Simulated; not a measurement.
Crystals of one structure type (CsCl type) and one family of elements, relaxed and computed with DFT-PBE with PAW potentials.

| crystal | gap (eV) | electron conductivity mass (mₑ) |
|---|---|---|
| CsI | 3.69 | 0.29 |
| RbBr | 3.92 | ? |
| RbCl | 4.75 | 0.38 |
| CsCl | 5.01 | 0.36 |

Task: Fit a straight line to ln m* against ln E_g and predict the withheld value.

Result: Least squares on the 3 shown rows: ln m* = 0.82 × ln E_g + (-2.299), with a scatter of 4 %. For RbBr this gives 0.31. The run itself gave 0.33. The miss is somewhat larger than the scatter, but a line with two free parameters through three points is too weakly tested for that to mean RbBr is an exception.

Not the usual ambient phase: RbCl and RbBr, CsCl type (both have the rock-salt structure at ambient conditions). All cells were relaxed under the symmetry of their starts (and spin orders); stability against distortions was not tested throughout. Scalar-relativistic: spin–orbit coupling is off unless named, which matters more the heavier the elements.

Potentials: the later of the program's two PAW sets.
